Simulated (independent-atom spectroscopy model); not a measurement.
# Angle-resolved photoemission from 19 nm La₂O₃ on Al₂O₃

Simulated: angle-resolved photoelectron peak ratio of a uniform film on a substrate, with effective attenuation lengths from TPP-2M inelastic mean free paths (nominal band gaps) corrected for elastic scattering by the single-scattering albedo, Dirac-Hartree-Slater cross sections, magic-angle geometry in the dipole approximation. Angles are from the surface normal. Film La₂O₃ (6.15 g/cm³) on Al₂O₃ (3.95 g/cm³), photon energy 5414.7 eV, peaks La 3p3/2 (film) and Al 1s (substrate).

Attenuation lengths: 5.52 nm for the film peak in the film, 5.03 nm for the substrate peak in the film and 6.94 nm in the substrate.

The ratio is R = R∞·[1 − exp(−d/(L_f cos θ))]/exp(−d/(L_s cos θ)), with L_f and L_s the first two lengths and R∞ = 0.7754 the ratio of the bulk signals, which holds the third.

```
emission angle (°)  film/substrate ratio
                 0                  32.7
                10                  34.7
                20                  42.0
                30                  59.5
                40                   106
                45                   160
                50                   274
```
